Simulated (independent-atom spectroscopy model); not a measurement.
## X-ray reflectivity of Ni / Si

Calculated: specular X-ray reflectivity by Parratt recursion with Névot-Croce roughness and Henke factors; no beam divergence or background; θ is the grazing angle of incidence, not 2θ. Photon energy 17479.3 eV; layers from the top.

```
layer  density (g/cm³)  thickness (nm)  roughness of its top (nm)
   Ni             7.73            31.8                       0.64
   Si             2.33       substrate                       0.91
```

| θ (°) | log₁₀ R |
| --- | --- |
| 0.06 | -0.01 |
| 0.07 | -0.01 |
| 0.08 | -0.02 |
| 0.09 | -0.02 |
| 0.1 | -0.02 |
| 0.11 | -0.03 |
| 0.12 | -0.03 |
| 0.13 | -0.04 |
| 0.14 | -0.04 |
| 0.15 | -0.05 |
| 0.16 | -0.06 |
| 0.17 | -0.09 |
| 0.18 | -0.16 |
| 0.19 | -0.61 |
| 0.2 | -0.68 |
| 0.21 | -0.76 |
| 0.22 | -1.50 |
| 0.23 | -1.34 |
| 0.24 | -1.10 |
| 0.25 | -1.30 |
| 0.26 | -1.96 |
| 0.27 | -2.04 |
| 0.28 | -1.60 |
| 0.29 | -1.57 |
| 0.3 | -1.85 |
| 0.31 | -2.49 |
| 0.32 | -2.47 |
| 0.33 | -2.05 |
| 0.34 | -1.97 |
| 0.35 | -2.15 |
| 0.36 | -2.63 |
| 0.37 | -3.04 |
| 0.38 | -2.58 |
| 0.39 | -2.36 |
| 0.4 | -2.40 |
| 0.41 | -2.68 |
| 0.42 | -3.20 |
| 0.43 | -3.24 |
| 0.44 | -2.85 |
| 0.45 | -2.72 |
| 0.46 | -2.80 |
| 0.47 | -3.11 |
| 0.48 | -3.57 |
| 0.49 | -3.49 |
| 0.5 | -3.17 |
| 0.51 | -3.07 |
| 0.52 | -3.17 |
| 0.53 | -3.46 |
| 0.54 | -3.86 |
| 0.55 | -3.78 |
| 0.56 | -3.51 |
| 0.57 | -3.41 |
| 0.58 | -3.50 |
| 0.59 | -3.76 |
| 0.6 | -4.11 |
| 0.61 | -4.08 |
| 0.62 | -3.85 |
| 0.63 | -3.75 |
| 0.64 | -3.82 |
| 0.65 | -4.04 |

The reflectivity stays below one half from 0.19° on. Away from its ends the grid shows 8 minima deeper than 0.02 in log₁₀ R, and log₁₀ R is -4.0 at 0.65°.
